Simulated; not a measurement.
## Calculated field gradients at the nuclei for Li2VO3F

The cell is a computed structure from the Materials Project (it need not be an observed phase), atoms as given.

```
CELL_PARAMETERS angstrom
5.05048 0.00000 0.00000
-1.92686 4.84437 0.00000
-0.13110 -0.16650 5.79171
ATOMIC_POSITIONS crystal
Li 0.80628 0.48178 0.87463
Li 0.75663 0.48375 0.37500
Li 0.26937 0.51987 0.60630
Li 0.23550 0.00517 0.37857
V 0.70047 0.93164 0.13545
V 0.26972 0.06762 0.87264
O 0.97272 0.78765 0.11083
O 0.51772 0.21877 0.11452
O 0.46970 0.25035 0.64852
O 0.51422 0.75465 0.35829
O 0.47421 0.78647 0.89450
O 0.02318 0.22329 0.88812
F 0.97437 0.23749 0.35790
F 0.03117 0.74685 0.63796
```

Atom numbers follow the list; atoms alike are taken as one site, whose name carries the number of the first.

Level of theory: DFT, r2SCAN, plane waves and PAW, scalar-relativistic, 500 eV cutoff, Γ-centred 5×5×4 k-points, Fermi–Dirac smearing 0.02 eV.

V_zz is the principal component of the electric field gradient with the largest magnitude, η = (V_xx − V_yy)/V_zz and C_Q = eQV_zz/h.

⁶Li: I = 1, Q = -0.8080 mb; V-51: I = 7/2, Q = -52.00 mb; O-17: I = 5/2, Q = -25.58 mb. Q values from Pyykkö, Mol. Phys. 116, 1328 (2018).

```
site  atoms (order as listed)                                                        first shell  V_zz (10²¹ V/m²)     η  C_Q (MHz)
 Li1                        1                                  4 O at 2.00–2.15 Å, 1 F at 2.02 Å            -0.089  0.70      0.002
 Li2                        2                             2 F at 1.98–2.13 Å, 4 O at 2.06–2.23 Å            -0.077  0.24      0.002
 Li3                        3                             2 F at 1.98–2.16 Å, 4 O at 2.03–2.32 Å             0.041  0.97     -0.001
 Li4                        4                             4 O at 2.05–2.25 Å, 2 F at 2.06–2.10 Å            -0.078  0.61      0.002
  V5                        5              4 O at 1.69–2.03 Å, 1 F at 2.08 Å; also 1 O at 2.32 Å              3.88  0.46      -4.88
  V6                        6                                  5 O at 1.72–2.20 Å, 1 F at 2.11 Å             -5.35  0.95       6.73
  O7                        7                            2 V at 1.80–2.20 Å, 3 Li at 2.00–2.22 Å              1.65  0.57      -1.02
  O8                        8                            2 V at 1.82–2.03 Å, 3 Li at 2.06–2.15 Å              2.82  0.77      -1.74
  O9                        9                                 1 V at 1.73 Å, 4 Li at 2.03–2.23 Å             -2.73  0.56       1.69
 O10                       10                                 1 V at 1.69 Å, 3 Li at 2.03–2.25 Å             -2.44  0.54       1.51
 O11                       11       2 V at 1.75–2.09 Å, 1 Li at 2.14 Å; also 2 Li at 2.71–3.15 Å             -4.44  0.36       2.75
 O12                       12  1 V at 1.72 Å, 1 Li at 2.03 Å; also 1 Li at 2.32 Å, 1 V at 2.32 Å              1.80  0.51      -1.11
 F13                       13            3 Li at 1.98–2.16 Å, 1 V at 2.08 Å; also 1 Li at 3.32 Å              7.40  0.85          –
 F14                       14                                 4 Li at 1.98–2.13 Å, 1 V at 2.11 Å              6.78  0.54          –
```

At O11 V_zz stands upright on the plane through its three neighbours (within 8°). At F14 V_zz points along its one bond to V (within 4°).

F has no stable isotope with a ground-state quadrupole moment in the table, so no C_Q is given.

At this cell the r2SCAN pressure is -9 GPa, so with r2SCAN the cell would shrink if it were relaxed. The entry's cell may itself be off. The largest force is 1.5 eV/Å, so the atoms aren't at the calculated equilibrium and relaxing them would move these values. With these PAW files V_zz is typically within 2 to 3 % of all-electron values, but misses above 10 % occur on Li. Where η is near 1 the sign of V_zz means little.

Timing: the run behind this (14 atoms in its input) took 61 s (wall time) on one thread of AMD EPYC 9R14 (Zen 4). The command was `dft run input.yaml --threads 1 --pin off --max-ram 2560MiB --backend cpu --events-out ev --progress --plain --runs-dir out`. The host was shared with other jobs. The program was a development build.
